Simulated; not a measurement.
**CrSnTe and its competing phases**

All numbers below come from DFT PBE, scalar-relativistic, plane waves, PAW. All cells share a 420 eV cutoff and Γ-centred k meshes spaced at most about 0.3 Å⁻¹ (about 0.25 or finer for metals, 2π included). Spin is collinear in cells that carry moments; the others ran without spin or lost their moments.

The zero of energy is the elements' standard structures at the same level; no fitted shifts are applied. The references include grey tin.

These are static total energies at zero pressure. Spin–orbit coupling, which can matter for Te, is left out. The reference form of Te is held partly by dispersion forces, which this level lacks. Another magnetic order may lie lower.

The competitors are the elements and 10 reference phases of this chemical system (from databases or known types, among them Cr2Te3, Cr3Te4, Cr5Te8, CrSn2, CrTe, CrTe2, CrTe3, Sn3Te), relaxed at the same level; other known phases may be missing.

The candidate was reached from: Janus sheet of the CrTe2 type. This is a two-dimensional sheet: the third axis spans vacuum and isn't periodic.

```
Cr Sn Te
1.0
     3.97683    0.00000    0.00000
    -1.98842    3.44404    0.00000
     0.00000    0.00000   29.97087
Cr Sn Te
1 1 1
Direct
  0.00000 0.00000 0.29630
  0.33333 0.66667 0.35120
  0.66667 0.33333 0.25318
```

**Question.** Into what would it decompose?

**Answer.** Its formation energy is 0.352 eV/atom. The lowest competing mixture at this composition is this:

```csv
phase,space group,source,share of atoms,ΔE_f (eV/atom)
Cr,-,element,0.3333,-0.0003
SnTe,Fm-3m (No. 225),Materials Project,0.6667,-0.288
```

The lowest database cell of Cr (-0.0003) lies slightly below the reference, hence the non-zero entry.

The mixture lies at -0.192 eV/atom, and the candidate lies 0.54 eV/atom above it. The rivals are bulk phases, so the margin includes the cost of making a free sheet. It carries parallel moments up to 3.0 μB, small opposite ones on other atoms.
